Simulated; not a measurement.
**Polymorphs of HfSiO₄**

4 relaxations of HfSiO4 ended in 3 distinct structures. Computed with r2SCAN (plane waves to 500 eV, PAW, scalar-relativistic).

| # | space group | Pearson | type | E − E(lowest) (eV/atom) | V (Å³/atom) | gap (eV, no SOC) | runs ending here |
|---|---|---|---|---|---|---|---|
| 1 | I4₁/amd | tI24 | zircon | 0.000 | 10.78 | 6.01 | 2 |
| 2 | I-4 (nearly F-43m) | tI12 | – | 0.222 | 22.95 | 5.35 | 1 |
| 3 | Amm2 | oS12 | – | 0.558 | 17.61 | 3.48 | 1 |

I4₁/amd, tI24 is the lowest of the structures calculated here.

Space group I4₁/amd, origin choice 1 (No. 141); a = 6.582 Å, b = 6.582 Å, c = 5.971 Å, α = 90.00°, β = 90.00°, γ = 90.00°

```
atom  site  symmetry       x       y       z
----  ----  --------  ------  ------  ------
O      16h       .m.  0.3154  0.0000  0.0699
Si      4b      -4m2  0.0000  0.0000  0.5000
Hf      4a      -4m2  0.0000  0.0000  0.0000
```
(The calculation used a cell of 12 atoms; values per cell refer to that cell.)

 4 generated cells of layers, chains or molecules, poorly bound without dispersion, are left out. Each run could gain symmetry but not lose that of its start, so entries can be saddle points. Structure 1 is the zircon type, the structure of the mineral hafnon. The other two are hypothetical: one was started from a structure type (that of BPO4), the other from a cell drawn at random. Energies are at zero temperature and pressure, without zero-point motion. No spin polarisation in the result. Gaps of cells over 8 atoms come from the SCF mesh and high-symmetry points alone.
